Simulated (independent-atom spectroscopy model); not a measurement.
**EuGe₃Pt: electron backscattering and penetration**

Material: EuGe₃Pt, density 9.358 g/cm³ (from a cell in the Crystallography Open Database). Simulated by single-scattering Monte Carlo in a thick homogeneous target (6000 tracks per energy, so values carry statistical noise): Dirac partial-wave elastic cross sections of free atoms and continuous slowing down by the Joy-Luo formula, without straggling or secondary electrons. Tracks are followed down to 3 % of the beam energy or 100 eV, whichever is larger.

Input settings:

```yaml
task: "sem"
elements: ["Eu", "Ge", "Pt"]
counts: [1, 3, 1]
density: 9.358   # g/cm^3
beam_energy: [7, 10, 50]   # keV
tilt: 70   # deg
```

Beam tilt 70° from the normal.

```
beam (keV)  backscatter coefficient  mean exit energy / beam energy  depth holding 99 % of tracks (nm)  median deposition depth (nm)  radius holding 90 % of exits (nm)
         7                     0.64                            0.82                                180                            42                                100
        10                     0.64                            0.83                                310                            76                                170
        50                     0.67                            0.86                               4000                          1100                               2100
```

Run: 1.4 s of CPU time on 1 thread of Intel(R) Xeon(R) Processor @ 2.60GHz (shared host), peak memory 0.87 GiB.
